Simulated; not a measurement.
The cell whose phonons are given is a generated cell of Ir: the first start was made by placing the elements on the sites of a structure type, and the end was not matched to a known phase here, so it may be hypothetical. Known forms of Ir include space group No. 225.

Phonons of a relaxed structure of Ir by density-functional perturbation theory (low response-accuracy setting, no LO–TO term) at Γ and zone-boundary points with q components 0 or ½ of the primitive reciprocal vectors. All values below come from r2SCAN (plane waves to 500 eV, PAW, scalar-relativistic). Γ-centred k-mesh 22×22×22, Fermi–Dirac smearing 0.05 eV. The values are rounded to 5 cm⁻¹; in metals and narrow-gap cells they move by 10 % and more with mesh and smearing.

```yaml
crystal:
  lattice:
    - [-1.54393, 1.54393, 1.54393]
    - [1.54393, -1.54393, 1.54393]
    - [1.54393, 1.54393, -1.54393]
  atoms:
    - { symbol: Ir, position: [0.00000, 0.00000, 0.00000] }
```

Space group Im-3m (No. 229), bcc (W type).

```
q            wavenumbers (cm⁻¹; i marks imaginary)
-----------  -------------------------------------
Γ                                           0 (×3)
N (½, 0, 0)                          155i, 55, 160
H (½, ½, ½)                               135 (×3)
```

It is dynamically unstable: imaginary modes at N (½, 0, 0) (155i cm⁻¹).

Following the mode at N (½, 0, 0): The pattern moves Ir by 1.00 (largest amplitude of each element, relative to the largest of all) and lowers the symmetry to Cmcm (No. 63) in a cell of 2 atoms. On relaxation it does not go back: it reaches P6₃/mmc (No. 194), hcp (Mg type), 0.61 eV/atom below the parent; volume -3.1 %.

```cif
data_Ir2
_chemical_formula_sum 'Ir2'
_space_group_name_H-M_alt 'P63/mmc'
_space_group_IT_number 194
_space_group_name_Hall '-P 6c 2c'
_cell_length_a 2.72724
_cell_length_b 2.72724
_cell_length_c 4.42971
_cell_angle_alpha 90.000
_cell_angle_beta 90.000
_cell_angle_gamma 120.000
loop_
_atom_site_label
_atom_site_type_symbol
_atom_site_symmetry_multiplicity
_atom_site_Wyckoff_symbol
_atom_site_fract_x
_atom_site_fract_y
_atom_site_fract_z
_atom_site_occupancy
Ir1 Ir 2 d 0.66667 0.33333 0.25000 1
```

No spin polarisation in the result. A magnetic state may lie lower.
